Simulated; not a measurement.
AlN (wurtzite, space group No. 186) under volume change, plane-wave PAW r²SCAN, shape and atoms relaxed at each volume.

```tsv
V (Å³/atom)	E − E(relaxed) (meV/atom)	P (GPa)	gap on the k-mesh (eV)
9.467	(withheld)	(withheld)	(withheld)
9.779	(withheld)	(withheld)	(withheld)
10.091	6.5	6.79	5.15
10.403	0.0	0.01	4.88
10.715	5.8	-5.87	4.62
11.027	22.3	-10.95	4.37
11.339	48.0	-15.34	4.13
```

Problem. Complete the blanks.

Solution. 
- 9.467, E − E(relaxed) (meV/atom): 64.2
- 9.467, P (GPa): 23.65
- 9.467, gap on the k-mesh (eV): 5.71
- 9.779, E − E(relaxed) (meV/atom): 27.1
- 9.779, P (GPa): 14.61
- 9.779, gap on the k-mesh (eV): 5.43

Problem. What does a third-order Birch–Murnaghan fit give for V₀, B₀ and B′?

Solution. V₀ = 10.40 Å³/atom, B₀ = 210 GPa, B′ = 3.8.

Problem. How does the gap respond to pressure near equilibrium?

Solution. dE_g/d ln V ≈ -8.8 eV, so dE_g/dP = −(dE_g/d ln V)/B₀ ≈ 42 meV/GPa (for the gap sampled on this mesh).

Space group P6_3mc (wurtzite). The cell was relaxed with r²SCAN under the symmetry of its start.

Potentials: the later of the program's two PAW sets. The files were generated under PBE; for other functionals the program regenerates the frozen cores, and for LDA and PBEsol the local potential too.
